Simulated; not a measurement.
A decomposition energy, worked out: CaTaO6

These are results of DFT PBE, scalar-relativistic, plane waves, PAW, not measurements. All cells share a 420 eV cutoff and Γ-centred k meshes spaced about 0.3 Å⁻¹ or finer (0.25 for metals, 2π included). No spin polarisation.

The zero of energy is the elements' standard structures at the same level (O₂ as a molecule); no fitted shifts are applied.

Temperature and zero-point effects are left out. These runs have no spin–orbit coupling, which can matter for Ta. In CaTaO6 C2 an odd number of electrons in the primitive cell allows no gap without spin; a larger cell or a magnetic state could open one. A magnetic state wasn't ruled out in cells without spin, among them CaTaO6 C2.

A trial structure of CaTaO6 (reached from: a relaxed cell, shaken at random and relaxed again; relaxed: space group C2 (No. 5), a = 7.977 Å, b = 5.306 Å, c = 5.868 Å, β = 120.3°) has a formation energy of -1.748 eV/atom. At its composition the lowest mixture among the elements and 12 reference phases computed alike (known compounds that weren't computed, and may change it: CaO2, Ta2O, Ta3O8) consists of these:

| phase | source | ΔE_f (eV/atom) |
| --- | --- | --- |
| O2 (gas) | element | 0.000 |
| Ca2Ta2O7 (Fd-3m) | Materials Project | -3.036 |

Q: Write the balanced decomposition and find its energy per atom, per formula unit and per mole of formula units.

A: Balancing Ca, Ta and O gives 4 CaTaO6 → 5 O2 + 2 Ca2Ta2O7. The left side holds 32 atoms, and the products take 10/32 (O2) and 22/32 (Ca2Ta2O7) of them. The mixture therefore lies at 10/32 × (0.000) + 22/32 × (-3.036) = -2.087 eV/atom. The reaction energy is -2.087 − (-1.748) = -0.339 eV/atom. Times 8 atoms that is -2.712 eV per CaTaO6, and times 96.485 it is -262 kJ per mole of CaTaO6. Decomposition is downhill, so the trial structure is unstable against this mixture. Entropy of the gas would favour the products further at finite temperature.
